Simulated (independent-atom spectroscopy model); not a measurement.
# Electron backscattering and penetration of NdGa₃Pt

Material: NdGa₃Pt, density 9.647 g/cm³ (from a DFT-relaxed cell). Monte Carlo simulation with 6000 electron tracks, free-atom Dirac elastic cross sections and the Joy-Luo stopping power; no straggling, secondaries or channelling.

Beam tilt 60° from the normal.

```
beam (keV)  backscatter coefficient  mean exit energy / beam energy  depth holding 99 % of tracks (nm)  median deposition depth (nm)  radius holding 90 % of exits (nm)
         3                     0.54                            0.76                                 51                            12                                 29
        15                     0.58                            0.81                                580                           150                                320
        50                     0.61                            0.82                               4100                          1100                               2300
```

Run: 1.6 s of CPU time on 1 thread of Intel(R) Xeon(R) Processor @ 2.60GHz (shared host), peak memory 0.87 GiB.
